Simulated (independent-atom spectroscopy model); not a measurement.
Calculated: angle-resolved photoelectron peak ratio of a uniform film on a substrate, with effective attenuation lengths from TPP-2M inelastic mean free paths (nominal band gaps) corrected for elastic scattering by the single-scattering albedo, Dirac-Hartree-Slater cross sections, magic-angle geometry in the dipole approximation. Angles are from the surface normal. Film La (5.56 g/cm³) on Al₂O₃ (3.95 g/cm³), photon energy 1486.7 eV, peaks La 3d5/2 (film) and O 1s (substrate).

Attenuation lengths: 1.23 nm for the film peak in the film, 1.66 nm for the substrate peak in the film and 2.06 nm in the substrate.

Q: The model is R = R∞·[1 − exp(−d/(L_f cos θ))]/exp(−d/(L_s cos θ)), with L_f and L_s the lengths of the film and substrate peaks in the film, and R∞ = 1.936 the ratio of the two bulk signals. How thick is the film?

```csv
emission angle (°),film/substrate ratio
0,0.837
10,0.852
20,0.897
30,0.983
40,1.13
45,1.24
50,1.38
55,1.59
```

A: d = 0.48 nm. At normal emission 1 − exp(−d/L_f) = 0.324 and exp(−d/L_s) = 0.749, which gives R ≈ 0.837.
